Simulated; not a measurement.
TiS₂ (CdI2 type)

```
TiS2
1.0
    3.40999     0.00000     0.00000
   -1.70499     2.95314     0.00000
    0.00000     0.00000     5.74065
Ti S
1 2
Direct
  0.00000   0.00000   0.00000
  0.33333   0.66667   0.24492
  0.66667   0.33333   0.75508
```

Equation-of-state scan: isotropic scaling of the cell above, V₀ being its volume. The atoms relax within the cell's symmetry.

All values below come from r2SCAN+rVV10 (plane waves to 500 eV, PAW, scalar-relativistic). k mesh 16×16×8 (Γ-centred), Fermi-Dirac smearing 0.05 eV. The energy includes the smearing's −TS. Compression counts positive. With the shape held, the modulus is that of even scaling; a crystal free to change shape is softer. The relaxation of TiS2 began in C2/m and ended in this group. TiS2 is run without spin polarisation. TiS2 was relaxed with its symmetry unable to fall. The zero of ΔE is the relaxed starting cell.

The scan covers V/V₀ from 0.840 to 1.160 in 11 points.

Problem. What is ΔE at V/V₀ = 0.840?

Solution. 103 meV/atom.

Problem. What pressure does the cell carry at V/V₀ = 0.840?

Solution. 12.4 GPa.

Problem. What is ΔE at V/V₀ = 1.160?

Solution. 60 meV/atom.

(Under strain, the slope of the energy per volume gives the stress and its curvature an elastic modulus.)
